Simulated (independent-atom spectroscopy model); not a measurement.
**X-ray reflectivity of InSb / CaF₂ / CdTe / GaAs**

Calculated: specular X-ray reflectivity by Parratt recursion with Névot-Croce roughness and Henke factors; no beam divergence or background; θ is the grazing angle of incidence, not 2θ. Photon energy 10000 eV; layers from the top.

| layer | density (g/cm³) | thickness (nm) | roughness of its top (nm) |
| --- | --- | --- | --- |
| InSb | 5.78 | 28.7 | 0.33 |
| CaF₂ | 2.91 | 2.54 | 0.67 |
| CdTe | 5.5 | 45.7 | 0.36 |
| GaAs | 5.32 | substrate | 0.87 |

(θ (°), log₁₀ R): (0.060, -0.02), (0.070, -0.02), (0.080, -0.02), (0.090, -0.02), (0.100, -0.03), (0.110, -0.03), (0.120, -0.03), (0.130, -0.04), (0.140, -0.04), (0.150, -0.05), (0.160, -0.05), (0.170, -0.06), (0.180, -0.06), (0.190, -0.07), (0.200, -0.08), (0.210, -0.09), (0.220, -0.10), (0.230, -0.12), (0.240, -0.16), (0.250, -0.23), (0.260, -0.33), (0.270, -0.48), (0.280, -0.71), (0.290, -1.03), (0.300, -1.13), (0.310, -1.08), (0.320, -1.03), (0.330, -1.05), (0.340, -1.20), (0.350, -1.44), (0.360, -1.71), (0.370, -1.96), (0.380, -1.89), (0.390, -1.66), (0.400, -1.55), (0.410, -1.55), (0.420, -1.59), (0.430, -1.69), (0.440, -1.91), (0.450, -2.27), (0.460, -2.61), (0.470, -2.52), (0.480, -2.30), (0.490, -2.10), (0.500, -1.97), (0.510, -1.92), (0.520, -1.98), (0.530, -2.12), (0.540, -2.32), (0.550, -2.59), (0.560, -3.00), (0.570, -3.23), (0.580, -2.82), (0.590, -2.52), (0.600, -2.38), (0.610, -2.32), (0.620, -2.31), (0.630, -2.36), (0.640, -2.49), (0.650, -2.73)

The reflectivity stays below one half from 0.26° on. Away from its ends the grid shows 4 minima deeper than 0.02 in log₁₀ R, and log₁₀ R is -2.7 at 0.65°.
